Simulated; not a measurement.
# Computed properties of Hf

Hf:
```cif
data_Hf2
_chemical_formula_sum 'Hf2'
_space_group_name_H-M_alt 'P 1'
_space_group_IT_number 1
_cell_length_a 4.50492
_cell_length_b 4.50492
_cell_length_c 4.50492
_cell_angle_alpha 60.000
_cell_angle_beta 60.000
_cell_angle_gamma 60.000
loop_
_space_group_symop_operation_xyz
  'x, y, z'
loop_
_atom_site_label
_atom_site_type_symbol
_atom_site_fract_x
_atom_site_fract_y
_atom_site_fract_z
_atom_site_occupancy
Hf1 Hf 0.00000 0.00000 0.00000 1
Hf2 Hf 0.25000 0.25000 0.25000 1
```

Space group Fd-3m (No. 227), diamond; conventional cell a = 6.3709 Å, b = 6.3709 Å, c = 6.3709 Å, α = 90.00°, β = 90.00°, γ = 90.00°.

Method: PBEsol (plane waves, PAW). The cell and atoms are relaxed at this level. Other levels are named where they apply.

### Cell and energy

```json
{
 "volume_per_atom": "32.32 Å³",
 "density": "9.17 g/cm³"
}
```

### Electronic structure

```json
{
  "electronic_character": "metallic (no gap)",
  "Density of states at the Fermi level": "2.7 states/eV per atom (mean over ±0.08 eV)",
  "Gap with spin–orbit coupling": "none (metallic)"
}
```

### Mechanics

```json
{
  "Bulk modulus (Birch–Murnaghan fit)": "30.9 GPa",
  "Pressure derivative B′": "2.2",
  "Elastic constants (relaxed ions, GPa)": "C11 = -34.4, C12 = 62.0, C44 = -295",
  "mechanical_stability": "unstable (C has a negative eigenvalue)"
}
```

### Phonons

```json
{
 "highest_zone_centre_frequency": "63 cm⁻¹",
 "zone_centre_stability": "no imaginary mode at Γ"
}
```

The start of the workflow was typed in or built on a structure type; neither database checked (COD, Materials Project) lists it. It is not the phase usual at ambient conditions (space group No. 194). Symmetry was held in the PBEsol relaxation. No spin polarisation was allowed. As this level gives no gap, shear constants depend on the k-mesh and smearing (Fermi–Dirac, 0.1 eV here). As this level gives no gap, phonon frequencies hold no LO–TO term and depend on the k-mesh and smearing (Fermi–Dirac, 0.1 eV here). Spin–orbit coupling is left out wherever it is not named.

Potentials: the earlier of the program's two PAW sets. The files were generated under PBE; for other functionals the program regenerates the frozen cores, and for LDA and PBEsol the local potential too.
